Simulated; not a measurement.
**ZrTi3Si8: balancing the decomposition**

These are results of an electronic-structure code, DFT PBE, scalar-relativistic, plane waves, PAW, not measurements. Settings: cutoff 420 eV, Γ-centred meshes spaced at most about 0.3 Å⁻¹, and about 0.25 Å⁻¹ or finer for metals (2π included), Gaussian smearing. No spin polarisation.

The zero of energy is the elements' standard structures at the same level; no fitted shifts are applied.

Temperature and zero-point effects are left out.

A trial structure of ZrTi3Si8 (reached from: Ti/Zr ordered on a cell of TiSi2; relaxed: space group C222 (No. 21), a = 4.894 Å, b = 8.395 Å, c = 8.675 Å) has a formation energy of -0.538 eV/atom. It holds Si–Si chains (shortest 2.53 Å). At its composition the lowest mixture among the elements and 18 reference phases computed alike (others may be missing) consists of these:

```tsv
phase	source	ΔE_f (eV/atom)
TiSi2 (Cmcm)	Materials Project	-0.566
ZrSi2 (Cmcm)	Materials Project	-0.666
```

Task: Write the balanced decomposition and find its energy per atom, per formula unit and per mole of formula units.

Result: Balancing Zr, Ti and Si gives ZrTi3Si8 → 3 TiSi2 + ZrSi2. The left side holds 12 atoms, and the products take 9/12 (TiSi2) and 3/12 (ZrSi2) of them. The mixture therefore lies at 9/12 × (-0.566) + 3/12 × (-0.666) = -0.591 eV/atom. The reaction energy is -0.591 − (-0.538) = -0.053 eV/atom. Times 12 atoms that is -0.636 eV per ZrTi3Si8, and times 96.485 it is -61 kJ per mole of ZrTi3Si8. Decomposition is downhill, so the trial structure is unstable against this mixture.
